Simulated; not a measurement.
Property card for Si2MoN4

Si2MoN4:
```yaml
crystal:
  lattice:
    - [2.89206, 0.00000, 0.00000]
    - [-1.44603, 2.50460, 0.00000]
    - [0.00000, 0.00000, 20.66605]
  atoms:
    - { symbol: Mo, position: [0.33333, 0.66667, 0.25000] }
    - { symbol: Mo, position: [0.66667, 0.33333, 0.75000] }
    - { symbol: N, position: [0.66667, 0.33333, 0.31015] }
    - { symbol: N, position: [0.33333, 0.66667, 0.81015] }
    - { symbol: N, position: [0.33333, 0.66667, 0.68985] }
    - { symbol: N, position: [0.66667, 0.33333, 0.18985] }
    - { symbol: Si, position: [0.66667, 0.33333, 0.39431] }
    - { symbol: Si, position: [0.33333, 0.66667, 0.89431] }
    - { symbol: Si, position: [0.33333, 0.66667, 0.60569] }
    - { symbol: Si, position: [0.66667, 0.33333, 0.10569] }
    - { symbol: N, position: [0.00000, 0.00000, 0.41895] }
    - { symbol: N, position: [0.00000, 0.00000, 0.91895] }
    - { symbol: N, position: [0.00000, 0.00000, 0.58105] }
    - { symbol: N, position: [0.00000, 0.00000, 0.08105] }
```

Space group P6_3/mmc (No. 194); conventional cell a = 2.8921 Å, b = 2.8921 Å, c = 20.6660 Å, α = 90.00°, β = 90.00°, γ = 120.00°.

Method: PBE+D3(BJ) (plane waves, PAW). The cell and atoms are relaxed at this level. Other levels are named where they apply.

### Cell and energy

| Quantity | Result |
|---|---|
| Volume per atom | 10.69 Å³ |
| Density | 4.62 g/cm³ |
| Formation energy from the elements (no fitted shifts) | -0.97 eV/atom |

### Electronic structure

| Item | Result |
|---|---|
| Band gap | 1.72 eV (indirect) |
| Valence-band maximum | at Γ |
| Conduction-band minimum | at H (2 equivalent valleys) |
| Smallest direct gap on the standard path | 2.08 eV |
| Hole effective mass | 1.2, 1.2, 1.3 mₑ (principal values) |
| Hole effective mass with spin–orbit coupling | 1.2, 1.2, 1.3 mₑ (principal values) |
| Gap with spin–orbit coupling | 1.72 eV |

### Magnetism

| Property | Result |
|---|---|
| Magnetic order | non-magnetic (starting moments vanished) |

The start of the workflow was typed in or built on a structure type; neither database checked (COD, Materials Project) lists it. Whether it is the stable phase at ambient conditions was not checked. Symmetry was held in the PBE+D3(BJ) relaxation; whether a distortion lowers the energy is not shown. The workflow began spin-polarised and lost its moments. The references are the lowest solids computed at this level, not always the standard phases (solids in place of the gases). Scalar-relativistic: spin–orbit coupling is off unless named, which matters more the heavier the elements.

Potentials: the later of the program's two PAW sets.
